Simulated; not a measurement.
K$_{3}$Sb:
```yaml
crystal:
  lattice:
    - [0.00000, 4.22649, 4.22649]
    - [4.22649, 0.00000, 4.22649]
    - [4.22649, 4.22649, 0.00000]
  atoms:
    - { symbol: K, position: [0.50000, 0.50000, 0.50000] }
    - { symbol: K, position: [0.75000, 0.75000, 0.75000] }
    - { symbol: K, position: [0.25000, 0.25000, 0.25000] }
    - { symbol: Sb, position: [0.00000, 0.00000, 0.00000] }
```

Plane-wave PAW r²SCAN gives a gap of 1.34 eV without spin–orbit coupling, maximum at Γ, minimum at Γ.

Q: What happens when spin–orbit coupling is switched on?

A: The gap falls by 0.14 eV, to 1.20 eV; maximum at Γ, minimum at Γ.

Q: How large is the spin–orbit splitting of the valence top at Γ?

A: The fourfold level lies 0.44 eV above the split-off pair.

Q: Give the electron effective mass with spin–orbit coupling.

A: 0.16 mₑ (isotropic).

Q: Give the hole effective mass with spin–orbit coupling, band 1 of 2 at the edge.

A: 12 along [100], 6.0 along [110], 5.2 along [111] (mₑ).

Q: Give the hole effective mass with spin–orbit coupling, band 2 of 2 at the edge.

A: 0.27 along [100], 0.28 along [110], 0.28 along [111] (mₑ).

Space group Fm-3m. The first step of the workflow began from a Materials Project structure, measured or hypothetical; the Crystallography Open Database files this formula in space group No. 225, but the cells were not matched. Whether it is the stable phase at ambient conditions was not checked. Symmetry was held in the r²SCAN relaxation; its stability against distortions is not shown here.

Potentials: the later of the program's two PAW sets.
